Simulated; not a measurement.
A relaxed structure of NiO is spoiled in several ways and relaxed again each time (noise and exchanges are one random draw each; pressure is positive under compression). Level of theory: PBEsol (plane waves to 420 eV, PAW, scalar-relativistic).

Space group Fm-3m (No. 225); a = b = c = 4.116 Å, α = β = γ = 90.00°

```csv
atom,site,symmetry,x,y,z
O,4a,m-3m,0.0000,0.0000,0.0000
Ni,4b,m-3m,0.5000,0.5000,0.5000
```
(The calculation used a cell of 2 atoms; values per cell refer to that cell.)

```csv
change,first pressure (GPa),largest first force (eV/Å),released (eV/atom),moves,outcome,final group,E − E(parent) (eV/atom)
with one O and one Ni atom exchanged in a cell of 4 atoms,18,5.8,1.04,34,trapped higher,R-3m,+0.01
with every coordinate shifted by Gaussian noise of σ = 0.1 Å,13,1.0,0.07,9,returns to the parent,Fm-3m,0.00
```

First-step values come from each run's starting, coarser k-mesh (5×10×10, 10×10×10). The runs use different k-meshes, so differences are rounded accordingly. Spin states reached: ferromagnetic, non-magnetic; non-magnetic ones ran without spin or lost their moments; spin orders were not searched systematically. Real NiO is an antiferromagnetic insulator. No Hubbard U is applied. A magnetic insulating state can be missed without it.
